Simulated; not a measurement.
# Two runs on LaTl

The cell is COD entry 1523872, as deposited and not checked against the literature; nothing was relaxed. The listed cell was then made from it by scaling, straining or moving an atom.

First run: DFT, PBE, all-electron PAW with datasets made for the crystal, scalar-relativistic.

Command: `dft run input.yaml --threads 1 --pin off --max-ram 2048MiB --backend cpu --events-out ev --progress --plain --runs-dir out` The run took 16 s on 1 thread of Arm Neoverse N1, on a shared host.

```yaml
crystal:
  lattice:
    - [3.8563344288, 0.0, 0.0]
    - [0.0, 3.8563344288, 0.0]
    - [0.0, 0.0, 3.8563344288]
  atoms:
    - { symbol: La, position: [0.0, 0.0, 0.0] }
    - { symbol: Tl, position: [0.5, 0.5, 0.5] }
kpoints:
  mp_grid: { grid: [10, 10, 10] }
scf:
  occupations: { method: fermi_dirac, width: 0.05 }
hamiltonian:
  xc: pbe
  pseudopotentials: { kind: all_electron, datasets: crystal }
output:
  forces: true
  stress: true
  eigenvalues: true
  efg: { contact_densities: true }
```

Result: converged; pressure 6.29 GPa; no gap on the k mesh; 9 SCF iterations.

No spin–orbit coupling, which matters for the heavy atoms here.

The input is then changed:

```diff
@@ -12,6 +12,7 @@
   occupations: { method: fermi_dirac, width: 0.05 }
 hamiltonian:
-  xc: pbe
+  xc: rpbe
   pseudopotentials: { kind: all_electron, datasets: crystal }
+  dispersion: d3bj
 output:
   forces: true
```

Question: Predict the outcome of the changed run.

Answer: It converged; pressure -16.97 GPa; no gap on the k mesh; 9 SCF iterations.
